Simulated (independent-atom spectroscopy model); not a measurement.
**Data sheet for Sr₂Fe₂Se₂OF₂ from an independent-atom model**

Density 5.05 g/cm³ (from a DFT-relaxed cell); formula mass 499 g/mol; mass fractions Sr 35.1 %, Fe 22.4 %, Se 31.7 %, O 3.2 %, F 7.6 %.

**Neutron scattering length density.** Calculated from tabulated bound coherent scattering lengths (real part) and cross sections, with absorption scaled as 1/v; nuclear scattering only.

Wavelength 1.54 Å.

* Scattering length density: 4.02 × 10⁻⁶ Å⁻²
* Critical q: 0.0142 Å⁻¹
* Absorption coefficient: 0.162 cm⁻¹
* Incoherent coefficient: 0.00952 cm⁻¹
* N × coherent cross section (no crystal structure): 0.384 cm⁻¹
* 1/e length, absorption and incoherent: 58.2 mm
* X-ray scattering length density at Cu Kα (rₑNΣf₁, Henke): 37.4 × 10⁻⁶ Å⁻²

**Ion backscattering.** Simulated ion backscattering from a thin film (Rutherford cross sections with L'Ecuyer screening, mean atomic weights, no energy loss or resonances); ideal resolution, and atoms about as light as the ion give no peak.

Conditions: 2 MeV ⁴He ions, scattering angle 120°.

| energy (keV) | assignment | relative intensity | kinematic factor | cross section (b/sr) |
| --- | --- | --- | --- | --- |
| 927 | O | 2.1 | 0.4635 | 0.137 |
| 1052 | F | 5.4 | 0.5258 | 0.177 |
| 1612 | Fe | 46.8 | 0.8062 | 1.54 |
| 1718 | Se | 80.1 | 0.8588 | 2.64 |
| 1744 | Sr | 100.0 | 0.8718 | 3.30 |
